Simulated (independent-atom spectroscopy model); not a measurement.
# X-ray reflectivity of Ru / TiO₂ / In₂O₃ / SnO₂ / SrTiO₃

Calculated: specular X-ray reflectivity by Parratt recursion with Névot-Croce roughness and Henke factors; no beam divergence or background; θ is the grazing angle of incidence, not 2θ. Photon energy 10000 eV; layers from the top.

```
 layer  density (g/cm³)  thickness (nm)  roughness of its top (nm)
    Ru            10.97            22.4                       0.16
  TiO₂             3.91            2.14                       0.71
 In₂O₃             6.26            7.85                       0.44
  SnO₂             6.89            24.2                       0.61
SrTiO₃             5.12       substrate                       0.53
```

```
θ (°)  log₁₀ R
 0.06    -0.01
 0.07    -0.01
 0.08    -0.01
 0.09    -0.01
  0.1    -0.01
 0.11    -0.01
 0.12    -0.02
 0.13    -0.02
 0.14    -0.02
 0.15    -0.02
 0.16    -0.02
 0.17    -0.02
 0.18    -0.03
 0.19    -0.03
  0.2    -0.03
 0.21    -0.03
 0.22    -0.03
 0.23    -0.04
 0.24    -0.04
 0.25    -0.04
 0.26    -0.05
 0.27    -0.05
 0.28    -0.05
 0.29    -0.06
  0.3    -0.07
 0.31    -0.08
 0.32    -0.09
 0.33    -0.10
 0.34    -0.12
 0.35    -0.16
 0.36    -0.23
 0.37    -0.36
 0.38    -0.59
 0.39    -0.91
  0.4    -1.08
 0.41    -0.93
 0.42    -0.81
 0.43    -0.81
 0.44    -0.91
 0.45    -1.06
```

The reflectivity stays below one half from 0.37° on. Away from its ends the grid shows 1 minimum deeper than 0.02 in log₁₀ R, and log₁₀ R is -1.1 at 0.45°.
